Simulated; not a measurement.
Unnamed-code input:

Unnamed-code input:
```yaml
crystal:
  lattice:
    - [5.3642083764, 3.3383318143, 0.0]
    - [-5.3642083764, 3.3383318143, 0.0]
    - [-3.2445320574, 0.0, 5.4135031328]
  atoms:
    - { symbol: Ni, position: [0.816468306, 0.6709649658, 0.6452398471] }
    - { symbol: Ni, position: [0.183531694, 0.3290350342, 0.3547601529] }
    - { symbol: Ni, position: [0.6709649658, 0.816468306, 0.8547601529] }
    - { symbol: Ni, position: [0.3290350342, 0.183531694, 0.1452398471] }
    - { symbol: Ni, position: [0.5, 0.0, 0.0] }
    - { symbol: Ni, position: [0.0, 0.5, 0.5] }
    - { symbol: Ni, position: [0.0875263317, 0.7394426915, 0.0857685812] }
    - { symbol: Ni, position: [0.9124736683, 0.2605573085, 0.9142314188] }
    - { symbol: Ni, position: [0.7394426915, 0.0875263317, 0.4142314188] }
    - { symbol: Ni, position: [0.2605573085, 0.9124736683, 0.5857685812] }
    - { symbol: Ge, position: [0.8968079504, 0.8968079504, 0.25] }
    - { symbol: Ge, position: [0.1031920496, 0.1031920496, 0.75] }
    - { symbol: Ge, position: [0.2828494007, 0.5847284483, 0.9511495673] }
    - { symbol: Ge, position: [0.7171505993, 0.4152715517, 0.0488504327] }
    - { symbol: Ge, position: [0.5847284483, 0.2828494007, 0.5488504327] }
    - { symbol: Ge, position: [0.4152715517, 0.7171505993, 0.4511495673] }
kpoints:
  mp_grid: { grid: [8, 8, 8] }
  band_path:
    path:
      - [[0.0, 0.0, 0.0], [0.3816054914, 0.3816054914, 0.0]]  # Γ-C
      - [[-0.3816054914, 0.6183945086, 0.0], [-0.5, 0.5, 0.0], [0.0, 0.0, 0.0], [-0.5, 0.5, 0.5], [-0.2665999805, 0.7334000195, 0.5]]  # C_2-Y_2-Γ-M_2-D
      - [[0.2665999805, 0.2665999805, 0.5], [0.0, 0.0, 0.5], [0.0, 0.0, 0.0]]  # D_2-A-Γ
      - [[0.0, 0.5, 0.5], [0.0, 0.0, 0.0], [0.0, 0.5, 0.0]]  # L_2-Γ-V_2
    npoints: 7
hamiltonian:
  xc: r2scan
  pseudopotentials: { paw: { folder: ./paw }, kind: paw }
scf:
  n_extra_bands: 32
  convergence: { dr2_threshold: 0.0000000001 }
  occupations: { method: gaussian, width: 0.05 }
checkpoint: { write: metal.run }
output:
  forces: true
  stress: true
  eigenvalues: true
  cutoff_correction: 700 eV
  dos:
    e_range: [-15.0, 12.0]
    de: 0.05
    nscf_kmesh: { grid: [12, 12, 12] }
    projected: { site_lists: { cell: [Ge, Ni] } }
```

Output (shortened):

```
Pseudopotentials: kind: paw
Pseudopotential: Ni, paw, valence charge 18
Pseudopotential: Ge, paw, valence charge 14
Functional definition: r2SCAN
Crystal: 16 atoms, lattice volume = 193.885 Å³
Basis set: ecut = 500 eV, 4915 PW (Γ), exchange–correlation on 192×192×192 points (64 copies of the dense FFT grid, shifted against one another)
Bands: 164, of which v1, the nominal top of the filled ones, is band 132 counted from 1 (131 counted from 0)
Symmetry: 4 space group operations
Space group: C2/c (ITA 15), of the structure as read, at distance tolerance 5.8e-5 Å
k-points: 150 of 512
PAW frozen core: Ni, regenerated for the run's functional
PAW frozen core: Ge, regenerated for the run's functional
Initial density: superposition of atomic densities (chi_scale 0.1, normalization cell, long waves kept (reshape's long-wave potential 0.01 eV rms))
Initial wavefunctions: pseudopotential atomic-orbital guess
Eigensolver: davidson
Functional: x = r2scan, c = r2scan; τ floored in thin density (d = 2e-4 eV/Å³)
all-band conjugate gradients solve this SCF's bands
SCF 1 converged in 23 iterations: F = -84274.674125 eV  dr2 = 6.65e-11
WARN: pass on a band path, mesh or list of k-points …
SCF converged after 23 iterations
Free energy (F): -84274.674125 eV
Harris-Foulkes:  -84274.674125 eV  (|F-HF|=0.00e0)
Internal energy: -84274.662505 eV  (E = F + TS)
E sigma→0 (E₀):  -84274.668315 eV
Entropy (-TS):   -0.011620 eV (-0.726 meV/atom)
Estimated correction to a cutoff of 700 eV: -0.026670 eV
Fermi energy:    16.883456 eV
--- Per-component energies (eV) ---
  E_band       = -3591.080294
  E_kinetic    = 3987.428972
  E_local      = -40632.287582  (includes V_loc(G=0)·N_el)
  E_nonlocal   = 187.917452
  E_hartree    = 21475.199376
  E_xc         = -1492.258112
  E_vxc        = -2030.534663  (∫ρ·V_xc dr)
  E_paw        = -28891.140853  (= ΣΔE_a)
  E_vpaw       = -8185.584757  (= ΣTr[D̂ρ^β])
  E_aug_tail   = 0.004775  (compensation charges beyond the density's cutoff)
  E_vtau       = 131.577127  (kinetic-family band-sum trace: ∫τ·v_τ [+ j·A + Jᵃ·Aᵃ] dr)
  E_ewald      = -38900.011294
  E_core_change = -9.515238  (= ΣΔE_core)
  E_smearing   = -0.011620  (= −TS)
  E_closure    =  0.000000  (closes the sum)
  Σ components = -84274.674125   (vs F -84274.674125, Δ=0.00e0)
--- Forces (eV/Å), atoms counted from 1 ---
  atom   1  Ni     0.00112061    -0.00031785     0.00236965
  atom   2  Ni    -0.00112061     0.00031785    -0.00236965
  atom   3  Ni    -0.00112061    -0.00031785    -0.00236965
  atom   4  Ni     0.00112061     0.00031785     0.00236965
  atom   5  Ni     0.00000000     0.00000000     0.00000000
  atom   6  Ni     0.00000000     0.00000000     0.00000000
  atom   7  Ni    -0.00273389     0.00127811     0.00029783
  atom   8  Ni     0.00273389    -0.00127811    -0.00029783
  atom   9  Ni     0.00273389     0.00127811    -0.00029783
  atom  10  Ni    -0.00273389    -0.00127811     0.00029783
  atom  11  Ge     0.00000000    -0.00128891     0.00000000
  atom  12  Ge     0.00000000     0.00128891     0.00000000
  atom  13  Ge    -0.00133914    -0.00026368    -0.00002470
  atom  14  Ge     0.00133914     0.00026368     0.00002470
  atom  15  Ge     0.00133914    -0.00026368     0.00002470
  atom  16  Ge    -0.00133914     0.00026368    -0.00002470
  max |Σ_I F_I| component: 3.47e-18 eV/Å
--- Stress (GPa, compression-positive) ---
        0.010012       0.000000      -0.003164
        0.000000      -0.004037       0.000000
       -0.003164       0.000000      -0.008385
  P = ⅓ Tr σ = -0.0008 GPa (-0.008 kbar)
  The stress holds the Pulay correction. Without it, at fixed plane waves, as pw.x and ABINIT print it: P = -0.1092 GPa
  The stress includes an estimate of the error left by incomplete SCF convergence (largest component -0.0001 GPa).
--- Band table (eV; the first three rows and the last of 150) ---
  k-point 0: bands = ["-90.1445", "-90.1436", "-90.1436", "-90.1434", "-90.0635", "-90.0631", "-90.0586", "-90.0583", "-89.9597", "-89.9595", "-49.1497", "-49.1468", "-49.1438", "-49.1412", "-49.0990", "-49.0967", "-49.0925", "-49.0890", "-49.0520", …
  k-point 1: bands = ["-90.1445", "-90.1436", "-90.1436", "-90.1434", "-90.0635", "-90.0631", "-90.0586", "-90.0583", "-89.9597", "-89.9595", "-49.1494", "-49.1466", "-49.1440", "-49.1415", "-49.0986", "-49.0967", "-49.0925", "-49.0896", "-49.0515", …
  k-point 2: bands = ["-90.1444", "-90.1437", "-90.1436", "-90.1435", "-90.0634", "-90.0632", "-90.0585", "-90.0584", "-89.9596", "-89.9595", "-49.1488", "-49.1460", "-49.1446", "-49.1421", "-49.0978", "-49.0967", "-49.0928", "-49.0911", "-49.0501", …
  k-point 149: bands = ["-90.1440", "-90.1440", "-90.1436", "-90.1436", "-90.0634", "-90.0634", "-90.0583", "-90.0583", "-89.9596", "-89.9596", "-49.1480", "-49.1480", "-49.1430", "-49.1430", "-49.0973", "-49.0973", "-49.0938", "-49.0938", "-49.0443", …
  band table: 164 of 164 bands, residual norms ≤ 1.0e-3 eV
```

Cost: roughly 60 core-minutes on shared cores.

The first step of the workflow began from a Materials Project structure, measured or hypothetical; the Crystallography Open Database copy checked does not list it. Whether it is the stable phase at ambient conditions was not checked. Symmetry was held in the r²SCAN relaxation; its stability against distortions is not shown here. The run is not spin-polarised. Spin–orbit coupling is left out wherever it is not named.

Potentials: the earlier of the program's two PAW sets. The files were generated under PBE; for other functionals the program regenerates the frozen cores, and for LDA and PBEsol the local potential too.

The unnamed code is a plane-wave DFT program.
